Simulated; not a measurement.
SiC (zinc blende, F-43m) at seven volumes, LDA in a plane-wave PAW code, scaled uniformly. One row is withheld.

```json
[
 {"V (Å³/atom)": "9.228", "P (GPa)": "26.00"},
 {"V (Å³/atom)": "9.532", "P (GPa)": "?"},
 {"V (Å³/atom)": "9.837", "P (GPa)": "7.44"},
 {"V (Å³/atom)": "10.141", "P (GPa)": "0.01"},
 {"V (Å³/atom)": "10.445", "P (GPa)": "-6.41"},
 {"V (Å³/atom)": "10.749", "P (GPa)": "-11.95"},
 {"V (Å³/atom)": "11.054", "P (GPa)": "-16.74"}
]
```

### Question
Fit the shown pressures and predict the withheld one.

### Answer
Third-order Birch–Murnaghan: P = (3/2)B₀(x^(7/2) − x^(5/2))[1 + (3/4)(B′ − 4)(x − 1)] with x = (V₀/V)^(2/3). Least squares on the six rows gives V₀ = 10.141 Å³/atom, B₀ = 229.6 GPa, B′ = 3.86. At V = 9.532, x = 1.0422 and P = 16.02 GPa. The run itself gave 16.04 GPa.

Symmetry was held in the LDA relaxation.

Potentials: the earlier of the program's two PAW sets. The files were generated under PBE; for other functionals the program regenerates the frozen cores, and for LDA and PBEsol the local potential too.
